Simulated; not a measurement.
Input and command of a calculation (plane waves; scalar-relativistic PAW potentials unless the input names others):

```yaml
crystal:
  lattice:
    - [0.0, 5.628166508, 5.628166508]
    - [5.628166508, 0.0, 5.628166508]
    - [5.628166508, 5.628166508, 0.0]
  atoms:
    - { symbol: K, position: [0.75, 0.75, 0.75] }
    - { symbol: K, position: [0.25, 0.25, 0.25] }
    - { symbol: Ag, position: [0.5, 0.5, 0.5] }
    - { symbol: Sb, position: [0.0, 0.0, 0.0] }
    - { symbol: Br, position: [0.7500810866, 0.2499189134, 0.2499189134] }
    - { symbol: Br, position: [0.2499189134, 0.2499189134, 0.7500810866] }
    - { symbol: Br, position: [0.2499189134, 0.7500810866, 0.7500810866] }
    - { symbol: Br, position: [0.2499189134, 0.7500810866, 0.2499189134] }
    - { symbol: Br, position: [0.7500810866, 0.2499189134, 0.7500810866] }
    - { symbol: Br, position: [0.7500810866, 0.7500810866, 0.2499189134] }
basis:
  ecutwfc: 420
kpoints:
  mp_grid: { grid: [4, 4, 4] }
hamiltonian:
  xc: pbe
scf:
  occupations: { method: gaussian, width: 0.02 }
  max_iter: 80
output:
  forces: true
  eigenvalues: true
  stress: true
magnetization:
  spin_polarized: many
```

```bash
dft run input.yaml --threads 2 --pin off --max-ram 5120MiB --backend cpu --events-out ev --progress --plain --runs-dir out
```

Question: Will this input run?

Answer: The program refuses it, because of a value of the wrong type (magnetization.spin_polarized: not typed → "many"). Without that key it is accepted.

Abridged log:
```
Error: YAML parse error: error: line 31 column 19: invalid boolean (strict mode expects true/false)
  --> <input>:31:19
   |
29 |   stress: true
30 | magnetization:
31 |   spin_polarized: many
   |                   ^ invalid boolean (strict mode expects true/false)
```